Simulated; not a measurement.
A trial cell of YSi2 was relaxed with r2SCAN (plane waves to 500 eV, PAW, scalar-relativistic).

Before: P-3m1 (No. 164), hP3; a = b = 3.4751 Å, c = 5.6060 Å, α = β = 90.00°, γ = 120.00°.

After relaxation:

Simulated powder pattern, Cu Kα, λ = 1.54184 Å (kinematic, ideal powder, no thermal factors, no anomalous dispersion; the 24 strongest lines at most, above 1 %, up to 2θ = 90°):

```csv
2θ (°),I/Imax (%)
22.23,3.1
25.29,28
33.91,100
44.56,35
45.35,11
50.34,2.7
51.92,4.0
52.63,7.7
57.15,22
65.46,22
70.77,3.1
71.37,3.0
75.23,19
76.38,9.2
82.09,5.9
88.16,3.7
```

Problem. Identify the relaxed structure from its pattern: crystal system, space group and cell.

Solution. Hexagonal, P6/mmm (No. 191), hP3, AFLOW prototype AB2_hP3_191_a_d (C32, as in AlB2); a = 4.0671 Å, b = 4.0671 Å, c = 3.9996 Å, α = 90.00°, β = 90.00°, γ = 120.00°. Sites: Y 1a (0.000, 0.000, 0.000); Si 2d (0.333, 0.667, 0.500).

Problem. Index the strongest lines.

Solution. 25.29° (1 0 -1 0), 33.91° (1 0 -1 1), 44.56° (1 1 -2 0), 57.15° (2 0 -2 1), 65.46° (1 1 -2 2).

No spin polarisation in the result. The relaxed primitive cell holds an odd number of electrons. A magnetic state may lie lower.

The run could not lose the symmetry of its start.

The first start was generated by placing the elements on the sites of a structure type. A measured structure of YSi2 has the same space group, P6/mmm (No. 191); the sites were not compared with it.
